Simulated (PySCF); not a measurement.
A molecule has these computed properties:

| Quantity | Value |
|---|---|
| mean static polarisability (PBE/def2-TZVPD, PySCF; gas phase, geometry PBE0-D3(BJ)/def2-TZVP) | 30.4 bohr³ |
| orbital gap (M06-2X/def2-TZVPD, PySCF; gas phase, geometry r2SCAN-D4/def2-TZVP) | 8.97 eV |
| mean static polarisability (ωB97X/def2-TZVPD, PySCF; gas phase, geometry PBE0-D3(BJ)/def2-TZVP) | 29.0 bohr³ |
| highest occupied level (ωB97X/def2-TZVPD, PySCF; gas phase, geometry PBE0-D3(BJ)/def2-TZVP) | -19.44 eV |
| orbital gap (PBE/def2-TZVPD, PySCF; gas phase, geometry PBE0-D3(BJ)/def2-TZVP) | 4.16 eV |
| highest occupied level (PBE/def2-TZVPD, PySCF; gas phase, geometry PBE0-D3(BJ)/def2-TZVP) | -15.54 eV |
| mean static polarisability (M06-2X/def2-TZVPD, PySCF; gas phase, geometry r2SCAN-D4/def2-TZVP) | 28.4 bohr³ |
| orbital gap (ωB97X/def2-TZVPD, PySCF; gas phase, geometry PBE0-D3(BJ)/def2-TZVP) | 10.83 eV |
| highest occupied level (M06-2X/def2-TZVPD, PySCF; gas phase, geometry r2SCAN-D4/def2-TZVP) | -18.75 eV |

Task: To which candidate do these values belong?
A) F3Ge+ (SMILES [F][Ge+]([F])[F])
B) BiF3+ (SMILES [F][Bi+]([F])[F], multiplicity 2)
C) BiF2+ (SMILES [F][Bi+][F])
D) C2H6Bi (SMILES [CH3][Bi][CH3], multiplicity 2)

Result: C, BiF2+ (SMILES [F][Bi+][F]). The others differ: BiF3+ (SMILES [F][Bi+]([F])[F], multiplicity 2) has mean static polarisability 45.1 bohr³ (M06-2X/def2-TZVPD, PySCF; gas phase, geometry r2SCAN-D4/def2-SVP) and mean static polarisability 43.3 bohr³ (PBE/def2-TZVPD, PySCF; gas phase, geometry r2SCAN-D4/def2-SVP); C2H6Bi (SMILES [CH3][Bi][CH3], multiplicity 2) has mean static polarisability 79.5 bohr³ (M06-2X/def2-TZVPD, PySCF; gas phase, geometry B3LYP-D3(BJ)/def2-SVP) and mean static polarisability 83.9 bohr³ (PBE/def2-TZVPD, PySCF; gas phase, geometry B3LYP-D3(BJ)/def2-SVP); F3Ge+ (SMILES [F][Ge+]([F])[F]) has orbital gap 5.63 eV (PBE/def2-TZVPD, PySCF; gas phase, geometry B3LYP-D3(BJ)/def2-SVP) and mean static polarisability 23.8 bohr³ (PBE/def2-TZVPD, PySCF; gas phase, geometry B3LYP-D3(BJ)/def2-SVP).
